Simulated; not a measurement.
Screening note. Surface loss at microwave frequencies, Drude damping in the near infrared and electronic heat conduction all follow from the resistivity and the plasma energy of a metal.

fcc Ag serves as the reference. Frequency 100 GHz, photon energy 1.2 eV, T = 300 K, Lorenz number 2.44×10⁻⁸ WΩ/K². All rows are cubic metals, run without spin polarisation.

Computed with a plane-wave PAW program. resistivity, plasma energy, N(E_F): PBEsol, Boltzmann equation with harmonic phonons, 300 K, mean over directions.

Not checked to be the ambient phase: TiRe (CsCl type); PdCu (CsCl type); LuPd3 (Cu3Au type); LuRh3B (cubic perovskite); LuAu (CsCl type); ZrZn (CsCl type). Spin–orbit coupling is left out unless named.

| crystal | ρ (μΩ·cm) | ħω_p (eV) | N(E_F) (states/eV/atom) |
|---|---|---|---|
| fcc Ag, reference | 1.6 | 9.2 | 0.26 |
| TiRe (CsCl type) | 5.5 | 7.9 | 0.60 |
| PdCu (CsCl type) | 4.6 | 6.0 | 0.85 |
| LuPd3 (Cu3Au type) | 11 | 4.8 | 0.64 |
| LuRh3B (cubic perovskite) | 22 | 3.8 | 0.72 |
| LuAu (CsCl type) | 19 | 5.8 | 0.47 |
| ZrZn (CsCl type) | 28 | 2.1 | 0.17 |

Definitions used: R_s = √(πfμ₀ρ) = 6.283 mΩ × √(f ρ); ħγ = ħε₀ω_p²ρ = 0.1345 meV × (ħω_p)² ρ; quality = ω/γ; κ_e = L₀T/ρ = 732/ρ.

Task: Compute surface resistance, damping ħγ, Drude quality and electronic κ for LuAu (CsCl type), showing the steps.

Result: 
- R_s = 6.283 × √(100 × 19) = 270 mΩ
- ħγ = 0.1345 × 5.8² × 19 = 86.0 meV
- Drude quality: 1200/86.0 = 14
- κ_e = 732/19 = 39 W/(m·K)

Task: Which order results for Drude quality (highest first)?

Result: The same steps for every row:

| crystal | surface resistance (mΩ) | damping ħγ (meV) | Drude quality | electronic κ (W/(m·K)) |
|---|---|---|---|---|
| fcc Ag, reference | 79 | 18.2 | 66 | 460 |
| TiRe (CsCl type) | 150 | 46.2 | 26 | 130 |
| PdCu (CsCl type) | 130 | 22.3 | 54 | 160 |
| LuPd3 (Cu3Au type) | 210 | 34.1 | 35 | 67 |
| LuRh3B (cubic perovskite) | 290 | 42.7 | 28 | 33 |
| LuAu (CsCl type) | 270 | 86.0 | 14 | 39 |
| ZrZn (CsCl type) | 330 | 16.6 | 72 | 26 |

By Drude quality (highest first): ZrZn (CsCl type) (72 ± 14) ≈ fcc Ag (66 ± 12) ≈ PdCu (CsCl type) (54 ± 10), LuPd3 (Cu3Au type) (35 ± 6.6) ≈ LuRh3B (cubic perovskite) (28 ± 5.3) ≈ TiRe (CsCl type) (26 ± 4.9), LuAu (CsCl type) (14 ± 2.6). The ± follows from allowances picked for this note (resistivity 12 %, plasma energy 4 %, 12 % for the model), carried to first order and added in quadrature; ≈ joins neighbours closer than their two ± added in quadrature. On this figure 0 of 6 candidates do clearly better than the reference.

Task: How does resistivity go with N(E_F) in this set, and what is the usual reason?

Result: The usual expectation is that resistivity rises with N(E_F) (a high density of slow d states gives more final states to scatter into without carrying much current). These rows show no such trend (rank correlation −0.21 over 7 rows); without ZrZn (CsCl type) it is 0.26.

Only phonon scattering is included, so films lose more. Interband absorption, often the larger optical loss, is outside the Drude quality. Resistivities move by up to 12 % from half the mesh. The rows are a sample of cubic metals; oxides, V to Ni (no spin in these runs) and Tl, Pb, Bi were not drawn. Limits of the draw: cubic metals without O, V to Ni, Tl, Pb or Bi. As a rule kept out of such tables: 4f compounds, open-shell compounds run without a Hubbard term, cells found unstable in the tests at hand, cells close to a higher symmetry, and runs set to a pressure or over 12 % in volume from the crystal's fullest run.
